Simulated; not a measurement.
Is this Be7B stable against decomposition?

These are results of an electronic-structure code, DFT PBE, scalar-relativistic, plane waves, PAW, not measurements. Settings: cutoff 420 eV, Γ-centred meshes spaced at most about 0.3 Å⁻¹, and about 0.25 Å⁻¹ or finer for metals (2π included), Gaussian smearing. No spin polarisation.

Formation energies are uncorrected and refer to the elements' standard structures at the same level.

All energies are static (0 K, no zero-point motion).

The competitors are the elements and 2 reference phases of this chemical system (from databases or known types: Be2B, Be4B), relaxed at the same level; other known phases may be missing.

The candidate was reached from: Fe7Co type (Im-3m).

```cif
data_structure
_symmetry_space_group_name_H-M 'P 1'
_symmetry_Int_Tables_number 1
_cell_length_a 4.2911
_cell_length_b 4.2911
_cell_length_c 4.2911
_cell_angle_alpha 109.471
_cell_angle_beta 109.471
_cell_angle_gamma 109.471
_cell_volume 60.82
loop_
_atom_site_label
_atom_site_type_symbol
_atom_site_fract_x
_atom_site_fract_y
_atom_site_fract_z
_atom_site_occupancy
Be1 Be 0.00000 0.50000 0.50000 1
Be2 Be 0.50000 0.50000 0.00000 1
Be3 Be 0.50000 0.00000 0.50000 1
Be4 Be 0.00000 0.00000 0.50000 1
Be5 Be 0.00000 0.50000 0.00000 1
Be6 Be 0.50000 0.00000 0.00000 1
Be7 Be 0.50000 0.50000 0.50000 1
B1 B 0.00000 0.00000 0.00000 1
```

**Question.** Into what would it decompose?

**Answer.** Its formation energy is 0.272 eV/atom. The lowest competing mixture at this composition is this:

```csv
phase,space group,source,share of atoms,ΔE_f (eV/atom)
Be,-,element,0.3750,0.000
Be4B,P4/nmm (No. 129),Materials Project,0.6250,-0.016
```

The mixture lies at -0.010 eV/atom, and the candidate lies 0.28 eV/atom above it. The candidate matches no cell in the subsets of the Crystallography Open Database and the Materials Project at hand. A phase this far over the hull is unlikely to be made.
